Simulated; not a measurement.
Input file for the program:

Input:
```yaml
crystal:
  lattice:
    - [3.5099999276, 0.0, 0.0]
    - [-1.7549999638, 3.0397491046, 0.0]
    - [0.0, 0.0, 5.56335]
  atoms:
    - { symbol: Lu, position: [0.3333333333, 0.6666666667, 0.75] }
    - { symbol: Lu, position: [0.6666666667, 0.3333333333, 0.25] }
kpoints:
  mp_grid: { grid: [11, 11, 6] }
basis: { xc_grid: 2 }
hamiltonian:
  xc: lda
  pseudopotentials: { kind: paw }
scf:
  occupations: { method: gaussian, width: 0.1 }
relax:
  f_tol: 0.02
  max_steps: 150
  cell: {}
output: { eigenvalues: true }
```

Output (shortened):

```
Pseudopotential: Lu, paw, valence charge 25
Functional definition: SPW92
Crystal: 2 atoms, lattice volume = 59.358 Å³
Basis set: ecut = 420 eV, 1141 PW (Γ), exchange–correlation on 48×48×80 points (8 copies of the dense FFT grid, shifted against one another)
Bands: 31, of which v1, the nominal top of the filled ones, is band 25 counted from 1 (24 counted from 0)
Symmetry: 24 space group operations
Space group: P63/mmc (ITA 194), of the structure as read, at distance tolerance 3.9e-5 Å
k-points: 64 of 726
SCF iter   1: F=—  HF=-28985.849501 eV  |F-HF|=—  |Δ(HF+E_count)|=         —  Δρ=3.48e-3  dr2=3.31e-3  ethr=1.77e-3  ⟨swp⟩=5.2  Hψ=8463  notcnv=0
preconditioner: auto → Kerker (q_TF=auto, 2.651 Å⁻¹)
SCF iter   2: F=—  HF=-28985.846154 eV  |F-HF|=—  |Δ(HF+E_count)|=   3.35e-3  Δρ=2.72e-3  dr2=2.47e-3  ethr=6.62e-6  ⟨swp⟩=3.2  Hψ=5666  notcnv=0  defer=3
SCF iter   3: F=—  HF=-28985.844431 eV  |F-HF|=—  |Δ(HF+E_count)|=   1.72e-3  Δρ=1.87e-3  dr2=1.19e-3  ethr=4.95e-6  ⟨swp⟩=2.7  Hψ=4242  notcnv=0  defer=5
SCF iter   4: F=—  HF=-28985.844525 eV  |F-HF|=—  |Δ(HF+E_count)|=   9.37e-5  Δρ=5.15e-4  dr2=1.79e-4  ethr=2.37e-6  ⟨swp⟩=2.0  Hψ=3381  notcnv=0  defer=5
SCF iter   5: F=—  HF=-28985.844423 eV  |F-HF|=—  |Δ(HF+E_count)|=   1.01e-4  Δρ=1.23e-4  dr2=5.48e-6  ethr=3.58e-7  ⟨swp⟩=2.7  Hψ=4466  notcnv=0  defer=5
SCF iter   6: F=—  HF=-28985.844427 eV  |F-HF|=—  |Δ(HF+E_count)|=   3.30e-6  Δρ=4.14e-5  dr2=7.60e-7  ethr=1.10e-8  ⟨swp⟩=3.2  Hψ=4516  notcnv=0  defer=5
SCF iter   7: F=—  HF=-28985.844423 eV  |F-HF|=—  |Δ(HF+E_count)|=   3.57e-6  Δρ=8.20e-6  dr2=3.06e-8  ethr=2.00e-10  ⟨swp⟩=10.5  Hψ=15647  notcnv=0
SCF iter   8: F=-28985.844423 eV  HF=-28985.844423 eV  |F-HF|=6.33e-10  |Δ(HF+E_count)|=   2.30e-7  Δρ=2.25e-6  dr2=1.75e-9  ethr=6.12e-11  ⟨swp⟩=6.6  Hψ=10085  notcnv=0
SCF 1 converged in 8 iterations: F = -28985.844423 eV  dr2 = 1.75e-9
relax step   1: F+E_penalty+E_count = -28985.84442291 eV  Δ(F+E_penalty+E_count) = +0.000e0 eV  max|allowed force component| = 4.626e-17 eV/Å  Δτ_max = 0.0000 Å  P = -5.887 GPa  Ω = 59.358 Å³  (8 SCF iters, dr2 threshold 1.00e-7 eV, accepted)
Crystal: 2 atoms, lattice volume = 52.507 Å³
Basis set: ecut = 420 eV, 1049 PW (Γ), exchange–correlation on 48×48×80 points (8 copies of the dense FFT grid, shifted against one another)
iter 1 solved again at ethr=8.57e-6 eV; its pass at ethr=3.10e-3 eV (dr2=4.28e-3 eV) is discarded
SCF iter   1: F=—  HF=-28986.003202 eV  |F-HF|=—  |Δ(HF+E_count)|=         —  Δρ=4.57e-3  dr2=6.18e-3  ethr=8.57e-6  ⟨swp⟩=3.1  Hψ=17636  notcnv=0
preconditioner: auto → Kerker (q_TF=auto, 2.706 Å⁻¹)
SCF iter   2: F=—  HF=-28986.001361 eV  |F-HF|=—  |Δ(HF+E_count)|=   1.84e-3  Δρ=7.71e-4  dr2=1.97e-4  ethr=8.57e-6  ⟨swp⟩=3.0  Hψ=4542  notcnv=0
SCF iter   3: F=—  HF=-28986.000040 eV  |F-HF|=—  |Δ(HF+E_count)|=   1.32e-3  Δρ=1.31e-3  dr2=5.12e-4  ethr=2.75e-7  ⟨swp⟩=4.0  Hψ=6506  notcnv=0  defer=8
SCF iter   4: F=—  HF=-28985.999842 eV  |F-HF|=—  |Δ(HF+E_count)|=   1.98e-4  Δρ=2.16e-4  dr2=1.82e-5  ethr=2.75e-7  ⟨swp⟩=3.3  Hψ=4184  notcnv=0  defer=8
SCF iter   5: F=—  HF=-28985.999864 eV  |F-HF|=—  |Δ(HF+E_count)|=   2.18e-5  Δρ=8.04e-5  dr2=1.88e-6  ethr=2.55e-8  ⟨swp⟩=3.4  Hψ=4928  notcnv=0  defer=8
SCF iter   6: F=—  HF=-28985.999864 eV  |F-HF|=—  |Δ(HF+E_count)|=   2.06e-7  Δρ=1.92e-5  dr2=1.86e-7  ethr=2.79e-10  ⟨swp⟩=10.9  Hψ=15080  notcnv=0
SCF iter   7: F=-28985.999864 eV  HF=-28985.999864 eV  |F-HF|=7.84e-9  |Δ(HF+E_count)|=   9.45e-9  Δρ=3.14e-6  dr2=6.06e-9  ethr=2.59e-10  ⟨swp⟩=6.1  Hψ=9597  notcnv=0
SCF 2 converged in 7 iterations: F = -28985.999864 eV  dr2 = 6.06e-9
relax step   2: F+E_penalty+E_count = -28985.99986410 eV  Δ(F+E_penalty+E_count) = -1.554e-1 eV  max|allowed force component| = 1.596e-16 eV/Å  Δτ_max = 0.0000 Å  P = -0.649 GPa  Ω = 52.507 Å³  energy of the carried Pulay correction = +1.626e-3 eV  (7 SCF …
Crystal: 2 atoms, lattice volume = 51.724 Å³
Basis set: ecut = 420 eV, 1013 PW (Γ), exchange–correlation on 48×48×80 points (8 copies of the dense FFT grid, shifted against one another)
iter 1 solved again at ethr=3.19e-7 eV; its pass at ethr=3.10e-3 eV (dr2=1.59e-4 eV) is discarded
SCF iter   1: F=—  HF=-28986.002622 eV  |F-HF|=—  |Δ(HF+E_count)|=         —  Δρ=8.10e-4  dr2=2.11e-4  ethr=3.19e-7  ⟨swp⟩=4.3  Hψ=16057  notcnv=0
preconditioner: auto → Kerker (q_TF=auto, 2.713 Å⁻¹)
SCF iter   2: F=—  HF=-28986.002570 eV  |F-HF|=—  |Δ(HF+E_count)|=   5.25e-5  Δρ=2.55e-4  dr2=2.06e-5  ethr=3.19e-7  ⟨swp⟩=3.0  Hψ=4541  notcnv=0
SCF iter   3: F=—  HF=-28986.002535 eV  |F-HF|=—  |Δ(HF+E_count)|=   3.46e-5  Δρ=2.83e-4  dr2=2.86e-5  ethr=4.13e-8  ⟨swp⟩=3.1  Hψ=4969  notcnv=0
SCF iter   4: F=—  HF=-28986.002527 eV  |F-HF|=—  |Δ(HF+E_count)|=   8.87e-6  Δρ=6.42e-5  dr2=1.95e-6  ethr=4.13e-8  ⟨swp⟩=2.3  Hψ=3777  notcnv=0
SCF iter   5: F=—  HF=-28986.002527 eV  |F-HF|=—  |Δ(HF+E_count)|=   2.27e-7  Δρ=3.47e-5  dr2=3.43e-7  ethr=3.90e-9  ⟨swp⟩=2.8  Hψ=3743  notcnv=0
SCF iter   6: F=-28986.002527 eV  HF=-28986.002527 eV  |F-HF|=5.86e-9  |Δ(HF+E_count)|=   8.16e-9  Δρ=7.62e-6  dr2=1.90e-8  ethr=4.00e-10  ⟨swp⟩=9.2  Hψ=12786  notcnv=0
SCF 3 converged in 6 iterations: F = -28986.002527 eV  dr2 = 1.90e-8
relax step   3: F+E_penalty+E_count = -28986.00252673 eV  Δ(F+E_penalty+E_count) = -2.663e-3 eV  max|allowed force component| = 4.626e-17 eV/Å  Δτ_max = 0.0000 Å  P = +0.141 GPa  Ω = 51.724 Å³  energy of the carried Pulay correction = +1.825e-3 eV  (6 SCF …
Crystal: 2 atoms, lattice volume = 51.849 Å³
iter 1 solved again at ethr=9.24e-9 eV; its pass at ethr=3.10e-3 eV (dr2=4.62e-6 eV) is discarded
SCF iter   1: F=—  HF=-28986.002566 eV  |F-HF|=—  |Δ(HF+E_count)|=         —  Δρ=1.08e-4  dr2=4.08e-6  ethr=9.24e-9  ⟨swp⟩=4.0  Hψ=14413  notcnv=0
preconditioner: auto → Kerker (q_TF=auto, 2.712 Å⁻¹)
SCF iter   2: F=—  HF=-28986.002565 eV  |F-HF|=—  |Δ(HF+E_count)|=   1.12e-6  Δρ=2.11e-5  dr2=1.72e-7  ethr=8.17e-9  ⟨swp⟩=3.0  Hψ=4513  notcnv=0
SCF iter   3: F=—  HF=-28986.002564 eV  |F-HF|=—  |Δ(HF+E_count)|=   8.03e-7  Δρ=3.01e-5  dr2=3.83e-7  ethr=1.54e-10  ⟨swp⟩=11.2  Hψ=14434  notcnv=0
SCF iter   4: F=-28986.002564 eV  HF=-28986.002564 eV  |F-HF|=4.17e-9  |Δ(HF+E_count)|=   1.20e-7  Δρ=6.68e-6  dr2=2.60e-8  ethr=1.54e-10  ⟨swp⟩=5.4  Hψ=12039  notcnv=0
SCF 4 converged in 4 iterations: F = -28986.002564 eV  dr2 = 2.60e-8
relax step   4: F+E_penalty+E_count = -28986.00256427 eV  Δ(F+E_penalty+E_count) = -3.754e-5 eV  max|allowed force component| = 9.252e-18 eV/Å  Δτ_max = 0.0000 Å  P = +0.004 GPa  Ω = 51.849 Å³  energy of the carried Pulay correction = +1.794e-3 eV  (4 SCF …
Crystal: 2 atoms, lattice volume = 51.849 Å³
Basis set: ecut = 420 eV, 1013 PW (Γ), exchange–correlation on 48×48×72 points (8 copies of the dense FFT grid, shifted against one another)
iter 1 solved again at ethr=1.62e-8 eV; its pass at ethr=3.10e-3 eV (dr2=8.08e-6 eV) is discarded
SCF iter   1: F=—  HF=-28986.001338 eV  |F-HF|=—  |Δ(HF+E_count)|=         —  Δρ=1.01e-4  dr2=8.86e-7  ethr=1.62e-8  ⟨swp⟩=6.4  Hψ=19164  notcnv=0
preconditioner: auto → Kerker (q_TF=auto, 2.712 Å⁻¹)
SCF iter   2: F=—  HF=-28986.001336 eV  |F-HF|=—  |Δ(HF+E_count)|=   2.76e-6  Δρ=9.42e-5  dr2=2.48e-6  ethr=1.77e-9  ⟨swp⟩=4.0  Hψ=5818  notcnv=0
SCF iter   3: F=—  HF=-28986.001335 eV  |F-HF|=—  |Δ(HF+E_count)|=   9.42e-7  Δρ=4.68e-5  dr2=3.91e-7  ethr=1.77e-9  ⟨swp⟩=3.0  Hψ=4408  notcnv=0
SCF iter   4: F=—  HF=-28986.001335 eV  |F-HF|=—  |Δ(HF+E_count)|=   1.70e-7  Δρ=8.29e-6  dr2=1.69e-8  ethr=7.83e-10  ⟨swp⟩=2.6  Hψ=3847  notcnv=0
SCF iter   5: F=—  HF=-28986.001335 eV  |F-HF|=—  |Δ(HF+E_count)|=   6.52e-9  Δρ=1.48e-6  dr2=3.57e-10  ethr=3.37e-11  ⟨swp⟩=3.5  Hψ=4634  notcnv=0
SCF iter   6: F=—  HF=-28986.001335 eV  |F-HF|=—  |Δ(HF+E_count)|=  1.53e-10  Δρ=4.45e-7  dr2=6.21e-11  ethr=1.00e-12  ⟨swp⟩=3.3  Hψ=4678  notcnv=0
SCF iter   7: F=-28986.001335 eV  HF=-28986.001335 eV  |F-HF|=1.09e-11  |Δ(HF+E_count)|=  7.28e-12  Δρ=1.04e-7  dr2=8.36e-12  ethr=1.00e-12  ⟨swp⟩=8.8  Hψ=13796  notcnv=0
SCF 5 converged in 7 iterations: F = -28986.001335 eV  dr2 = 8.36e-12
relax step   5: F+E_penalty+E_count = -28986.00133460 eV  Δ(F+E_penalty+E_count) = +1.230e-3 eV  max|allowed force component| = 9.252e-18 eV/Å  Δτ_max = 0.0000 Å  P = -0.020 GPa  Ω = 51.849 Å³  stress off target by 2.71e-2 GPa  SCF on the basis re-selected at …
basis re-selected at this cell: Δ(F+E_penalty+E_count) = +1.230e-3 eV, ΔP = -0.023 GPa vs the last step
the relaxation is at rest under the 24 symmetry operations that the run kept from its start: a minimum is not shown …
SCF converged after 7 iterations
Free energy (F): -28986.001335 eV
Harris-Foulkes:  -28986.001335 eV  (|F-HF|=1.09e-11)
Internal energy: -28985.990705 eV  (E = F + TS)
E sigma→0 (E₀):  -28985.996020 eV
Entropy (-TS):   -0.010629 eV (-5.315 meV/atom)
Fermi energy:    15.286717 eV
--- Per-component energies (eV) ---
  E_band       = 78.481326
  E_kinetic    = 842.412256
  E_local      = -12936.693441  (includes V_loc(G=0)·N_el)
  E_nonlocal   = 1176.771111
  E_hartree    = 5413.330083
  E_xc         = -433.444662
  E_vxc        = -516.660175  (∫ρ·V_xc dr)
  E_paw        = -14274.269551  (= ΣΔE_a)
  E_vpaw       = 685.991510  (= ΣTr[D̂ρ^β])
  E_aug_tail   = 0.000061  (compensation charges beyond the density's cutoff)
  E_ewald      = -8778.733831
  E_core_change = 4.637270  (= ΣΔE_core)
  E_smearing   = -0.010629  (= −TS)
  E_closure    = 0.000000  (closes the sum)
  Σ components = -28986.001335   (vs F -28986.001335, Δ=0.00e0)
  [band-id]    e_kinetic+e_local+e_nonlocal+2·e_hartree+e_vxc+e_vpaw+e_augmentation_tail = 78.481487   (vs E_band 78.481326, Δ=1.61e-4)
--- Forces (eV/Å), atoms counted from 1 ---
  atom   1  Lu     0.00000000     0.00000000     0.00000000
  atom   2  Lu     0.00000000     0.00000000     0.00000000
  max |Σ_I F_I| component: 1.85e-17 eV/Å
--- Stress (GPa, compression-positive) ---
       -0.015941       0.000000       0.000000
        0.000000      -0.015941       0.000000
        0.000000       0.000000      -0.027113
  P = ⅓ Tr σ = -0.0197 GPa (-0.197 kbar)
--- Band table (eV; the first three rows and the last of 64) ---
  k-point 0: bands = ["-40.6314", "-40.5671", "-11.7721", "-11.1358", "-11.1358", "-11.0055", "-11.0055", "-10.9460", "8.9819", "10.4704", "10.4838", "10.4955", "10.5242", "10.5242", "10.5325", "10.5325", "10.5478", "10.5478", "10.5606", "10.5916", "10.5916", …
  k-point 1: bands = ["-40.6271", "-40.5714", "-11.7206", "-11.1272", "-11.1272", "-11.0143", "-11.0143", "-11.0056", "9.2216", "10.4629", "10.4886", "10.4971", "10.5087", "10.5087", "10.5346", "10.5346", "10.5546", "10.5546", "10.5589", "10.6008", "10.6008", …
  k-point 2: bands = ["-40.6154", "-40.5832", "-11.5772", "-11.1650", "-11.1035", "-11.1035", "-11.0383", "-11.0383", "9.8963", "10.4591", "10.4741", "10.4996", "10.4996", "10.5147", "10.5147", "10.5175", "10.5515", "10.5813", "10.5813", "10.6083", "10.6083", …
  k-point 63: bands = ["-40.5698", "-40.5698", "-11.6132", "-11.6132", "-11.3835", "-11.3835", "-11.0850", "-11.0850", "10.5158", "10.5158", "10.5197", "10.5197", "10.5282", "10.5282", "10.5342", "10.5342", "10.5534", "10.5534", "10.5624", "10.5624", …
--- Relaxed structure (4 steps of the walk, 4 accepted, 1 SCFs on fresh bases) ---
  F+E_penalty+E_count = -28986.00133460 eV   max|allowed force component| = 9.252e-18 eV/Å   (the final SCF, on the basis selected at the relaxed cell)
  cell:  # Å, volume = 51.8487 Å³
    - [3.384065870912507, 0.0, 0.0]
    - [-1.6920329354562536, 2.930687012290142, 0.0]
    - [0.0, 0.0, 5.227931558450256]
  atoms:
    - { symbol: Lu, position: [0.33333333333333337, 0.6666666666666667, 0.75] }
    - { symbol: Lu, position: [0.6666666666666667, 0.33333333333333337, 0.24999999999999997] }
```

Space group P6_3/mmc (hcp (Mg type)). Symmetry was held in the LDA relaxation. Spin–orbit coupling is left out wherever it is not named.

Potentials: the later of the program's two PAW sets.

The program is a plane-wave DFT code.
